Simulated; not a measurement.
Li2CN2:
```cif
data_C2Li4N4
_chemical_formula_sum 'N4 C2 Li4'
_space_group_name_H-M_alt 'I4/mmm'
_space_group_IT_number 139
_space_group_name_Hall '-I 4 2'
_cell_length_a 3.70534
_cell_length_b 3.70534
_cell_length_c 8.71949
_cell_angle_alpha 90.000
_cell_angle_beta 90.000
_cell_angle_gamma 90.000
loop_
_atom_site_label
_atom_site_type_symbol
_atom_site_symmetry_multiplicity
_atom_site_Wyckoff_symbol
_atom_site_fract_x
_atom_site_fract_y
_atom_site_fract_z
_atom_site_occupancy
N1 N 4 e 0.00000 0.00000 0.14180 1
C1 C 2 a 0.00000 0.00000 0.00000 1
Li1 Li 4 d 0.00000 0.50000 0.25000 1
```
(The calculation used a cell of 5 atoms; values per cell refer to that cell.)

Relaxed at zero pressure with the unnamed program at the PBE level (PAW).

**Question.** The volume is lowered by 9 % and shape and atoms relax at that volume. What pressure results, and how do the axes share the change?

**Answer.** 5.2 GPa; a -4.5 %, b -4.5 %, c -0.3 %; the energy rises by 16 meV/atom.

**Question.** The gap sampled on the k-mesh is 3.75 eV before. And after?

**Answer.** 3.87 eV.

**Question.** Give the new structure.

**Answer.** 
Space group I4/mmm (No. 139); a = b = 3.540 Å, c = 8.692 Å, α = β = γ = 90.00°

```
atom  site  symmetry       x       y       z
----  ----  --------  ------  ------  ------
N       4e       4mm  0.0000  0.0000  0.1415
C       2a     4/mmm  0.0000  0.0000  0.0000
Li      4d      -4m2  0.0000  0.5000  0.2500
```

The phase is kept; no other phase was compared at this pressure.

The workflow started from an entry of the Crystallography Open Database (COD). Its standing as an ambient phase is unchecked. The cell was relaxed with PBE under the symmetry of its start; whether a distortion lowers the energy is not shown.

Potentials: the later of the program's two PAW sets.
